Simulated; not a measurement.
## Which starts lead to the lowest ZrMn₂N₂ cell?

Computed with DFT PBE, scalar-relativistic, plane waves, PAW. Each cell gets a short relaxation within its symmetry: 420 eV, a coarse mesh through Γ, smearing of 0.15 eV, at most 16 steps to 0.08 eV/Å and 0.8 GPa. Magnetic atoms start with parallel moments. Energies are free energies per atom, good to about 0.1 eV/atom between metallic cells, end volumes are rough, and groups of ends are read at 0.1 Å.

The candidates are structure types from databases with the species swapped and random cells on Wyckoff sites, with guessed sizes. Not shown: 3 further candidates, unfinished, in doubt or set aside.

| # | made from | sites | V start (Å³/atom) |
| --- | --- | --- | --- |
| 1 | CaMg2N2 cell (P-3m1) | Zr 1b; Mn 2d; N 2d | 10.6 |
| 2 | random sites (P4/mmm) | Zr 1b; Mn 2f; N 2g | 14.1 |
| 3 | Tb2InCu2 cell (P4/mbm) | Zr 2a; Mn 4g; N 4h | 12.9 |
| 4 | random sites (P4/mmm) | Zr 1b; Mn 2g; N 1d, 1c | 14.0 |
| 5 | PrMn2Si2 cell (I4/mmm) | Zr 2a; Mn 4e; N 4d | 12.5 |
| 6 | CaZn2P2 cell (P-3m1) | Zr 1a; Mn 2d; N 2d | 13.1 |
| 7 | random sites (P-3m1) | Zr 1b; Mn 2d; N 2c | 13.6 |
| 8 | random sites (P-6m2) | Zr 1e; Mn 2g; N 1b, 1f | 13.8 |
| 9 | random sites (Immm) | Zr 2c; Mn 4j; N 4g | 12.6 |
| 10 | random sites (P6/mmm) | Zr 1b; Mn 2d; N 2c | 14.0 |
| 11 | Er2InCu2 cell (P4/mbm) | Zr 2a; Mn 4h; N 4g | 12.9 |
| 12 | random sites (P6/mmm) | Zr 2d; Mn 4h; N 3f, 1b | 12.9 |
| 13 | LaMg2Si2 cell (P4/mmm) | Zr 1a; Mn 2e; N 2h | 14.4 |
| 14 | random sites (P6/mmm) | Zr 1a, 1b; Mn 2c, 2e; N 4h | 15.6 |
| 15 | random sites (P6/mmm) | Zr 2d; Mn 4h; N 3f, 1a | 14.4 |
| 16 | random sites (P-3m1) | Zr 1b; Mn 2c; N 2d | 12.2 |
| 17 | random sites (P6/mmm) | Zr 1b; Mn 2c; N 2d | 14.9 |

**Question.** Rank the ends, and say which starts fall together.

**Answer.** The lowest end has space group P-3m1 (No. 164) and 10.7 Å³/atom; only candidate 6 reaches it. The lowest start before relaxing, candidate 1, ends close behind. 1 other end lies within 0.1 eV/atom of it, so the top isn't resolved yet.

```tsv
#	E start (eV/atom)	E end (eV/atom)	end group	V end (Å³/atom)	finished	same end as
6	0.36	0.00	P-3m1	10.7	yes	-
1	0.06	0.05	P-3m1	10.4	yes	-
17	1.36	0.14	P6/mmm	11.1	yes	-
16	2.84	0.33	P-3m1	11.6	stopped early	-
5	1.16	0.36	I4/mmm	10.7	yes	-
13	1.29	0.44	P4/mmm	10.6	yes	-
11	1.02	0.61	P4/mbm	11.6	yes	-
9	1.35	0.81	Immm	12.4	stopped early	-
7	2.41	0.88	P-3m1	12.8	yes	-
4	1.38	0.90	P4/mmm	14.8	yes	-
3	1.52	1.02	P4/mbm	13.4	yes	-
2	4.36	1.04	P4/mmm	15.6	yes	-
10	1.75	1.09	P6/mmm	12.9	yes	-
12	2.77	1.39	P6/mmm	15.6	yes	-
15	2.16	1.84	P6/mmm	16.6	yes	-
8	2.72	2.01	P-6m2	17.8	yes	-
14	2.31	2.11	P6/mmm	16.4	yes	-
```

Energies count from the lowest end; groups are read at 0.1 Å. Cells stopped early, at the step cap or the time limit, are upper bounds. Ends are matched loosely, so a merged end can be a slightly distorted copy, and ends listed apart can be strained forms of one structure.

Other magnetic orders may lie lower. The runs shown took about 47 CPU minutes on Arm Neoverse N1, a shared host. Some structure types and database cells were kept out of the candidates from the start, so a known form may be missing.
